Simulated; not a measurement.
Ni: collinear spin orders tried at one geometry (relaxed with r²SCAN+D4), each a single point on a coarse k-mesh and not all checked for lower states; arrows give the direction of each atom's spin.

A (↑ ↓):
```yaml
crystal:
  lattice:
    - [2.31561, 0.00000, 0.00000]
    - [0.00000, 4.01075, 0.00000]
    - [0.00000, 0.00000, 26.00000]
  atoms:
    - { symbol: Ni, position: [0.00000, 0.00000, 0.50000] }
    - { symbol: Ni, position: [0.50000, 0.50000, 0.50000] }
```

B (↑):
```yaml
crystal:
  lattice:
    - [2.31561, 0.00000, 0.00000]
    - [-1.15780, 2.00538, 0.00000]
    - [0.00000, 0.00000, 26.00000]
  atoms:
    - { symbol: Ni, position: [0.00000, 0.00000, 0.50000] }
```

Task: Rank these by energy (lowest first), as plane-wave PAW r²SCAN+D4 gives it.

Result: B (0 meV/atom), A (130 meV/atom)

Space group P6/mmm (flat triangular-type). The layer was typed in or built on a layer type; whether it exists free-standing was not checked. It is flat by the symmetry kept. The r²SCAN+D4 relaxation kept the symmetry of its start; whether a distortion lowers the energy is not shown. The runs shown start from the spins given; the last run of the workflow is ferromagnetic, chosen from 2 collinear starts compared on coarse meshes (ties went to the first, and starts can fall back to one state), not a proven ground state. The pairwise dispersion correction was not fitted to metals.

Potentials: the later of the program's two PAW sets.
